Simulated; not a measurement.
Property card for two-dimensional BrGe

BrGe:
```yaml
crystal:
  lattice:
    - [4.23459, 0.00000, 0.00000]
    - [-2.11730, 3.66727, 0.00000]
    - [0.00000, 0.00000, 37.00000]
  atoms:
    - { symbol: Ge, position: [0.33333, 0.66667, 0.49067] }
    - { symbol: Ge, position: [0.66667, 0.33333, 0.50933] }
    - { symbol: Br, position: [0.33333, 0.66667, 0.42733] }
    - { symbol: Br, position: [0.66667, 0.33333, 0.57267] }
```
The layer is periodic in x and y and isolated along z.

Method: plane-wave PAW PBE. Lattice and atoms are relaxed at this level; other levels are named.

**Structure**

```yaml
In-plane lattice: a = 4.235 Å
distance_between_the_outermost_nuclei: 5.38 Å
```

**Electronic structure**

```yaml
electronic_character: no gap without spin–orbit coupling
work_function: 5.74 eV
Gap with spin–orbit coupling: about 0.17 eV on the mesh and path
```

**Phonons**

```yaml
highest_zone_centre_frequency: 300 cm⁻¹
Dynamical stability at Γ: no clearly imaginary mode
```

Space group P-3m1 (capped honeycomb (chair)-type). The layer was typed in or built on a layer type; whether it exists free-standing was not checked. The cell was relaxed with PBE under the symmetry of its start. The missing gap comes from leaving out spin–orbit coupling: with it, PBE gives a small gap. As the phonons were run without it, and so without a gap, their frequencies hold no LO–TO term and depend on the k-mesh and smearing (Fermi–Dirac, 0.1 eV here). Scalar-relativistic: spin–orbit coupling is off unless named, which matters more the heavier the elements.

Potentials: the later of the program's two PAW sets.
